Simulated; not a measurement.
Here is the system:

ScCo2Si2:
```yaml
crystal:
  lattice:
    - [-1.87285, 1.87285, 4.77288]
    - [1.87285, -1.87285, 4.77288]
    - [1.87285, 1.87285, -4.77288]
  atoms:
    - { symbol: Sc, position: [0.00000, 0.00000, 0.00000] }
    - { symbol: Co, position: [0.25000, 0.75000, 0.50000] }
    - { symbol: Co, position: [0.75000, 0.25000, 0.50000] }
    - { symbol: Si, position: [0.62472, 0.62472, 0.00000] }
    - { symbol: Si, position: [0.37528, 0.37528, 0.00000] }
```

This is the r²SCAN-relaxed structure.

**Question.** All from r²SCAN (plane waves, PAW), unless another level is named. Predict the electronic character.

**Answer.** metallic (no gap).

**Question.** What about the density of states at the Fermi level?

**Answer.** 0.43 states/eV per atom (mean over ±0.08 eV).

**Question.** What about the formation energy from the elements (no fitted shifts)?

**Answer.** -0.73 eV/atom.

Space group I4/mmm. The workflow started from a Materials Project entry (that database holds measured and hypothetical structures alike); the Crystallography Open Database copy checked does not list it. Its standing as an ambient phase is unchecked. The r²SCAN relaxation kept the symmetry of its start; its stability against distortions is not shown here. No spin polarisation was allowed. The references are the lowest solids computed at this level, not always the standard phases.

Potentials: the later of the program's two PAW sets.
